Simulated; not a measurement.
# Formation energy of Ac2S in the antiCdI2 structure

Computed with an electronic-structure code (plane waves, PAW, 600 eV cutoff): PBEsol, scalar-relativistic, no spin polarisation, 8×8×4 k-mesh, Gaussian smearing of 0.05 eV. The datasets are the program's generated set soft_2.

The start was a prototype's sites filled with these elements, not a measured cell.

The structure is trigonal, space group P-3m1 (No. 164). Conventional cell: a = 4.157 Å, b = 4.157 Å, c = 7.112 Å, α = 90.00°, β = 90.00°, γ = 120.00°. Ac (site symmetry 3m) is surrounded by 3 S at 2.99 Å. Around S (site symmetry -3m) lie 6 Ac at 2.99 Å. (Shells end 15 % past the nearest neighbour.)

The elements were computed in their standard states with the same datasets, cutoff and functional (metals past bismuth relaxed, though not below 94.5 % of their measured volumes, the rest of the way estimated from pressure and bulk modulus). Total energies depend on the potentials used, so only differences within one code and one set of settings carry meaning.

Energy of the relaxed cell (3 atoms, smearing extrapolated to zero): -32605.269 eV. Elements, in eV/atom: Ac -15858.377, S -884.892.

Question: What is the formation energy?

Answer: [-32605.269 − (2 × -15858.377 + 1 × -884.892)] / 3 = -1.21 eV/atom, or -117 kJ per mole of atoms.

The value is for 0 K, without zero-point energy. Uncorrected semilocal values for oxides, chalcogenides and halides often miss by tenths of an eV an atom. A negative value shows stability against the elements alone, not against other compounds or structures.

A formal count (Ac³⁺, S²⁻) leaves 4 electrons a formula unit beyond the anions' closed shells. They go into the bands above the anion p states, which fits the metal found.

The equation of state has an unusual shape (B0′ outside 2.8 to 7.5), so B0 is less sure. These numbers lack spin–orbit coupling.

Wall times with 3 atoms in the input, where recorded: PBEsol fixed-volume relaxation (4 runs), 15 to 17 s each; PBEsol single point, 21 s. They ran on 4 threads (processor not recorded). This isn't a like-for-like benchmark. The program was a development build.
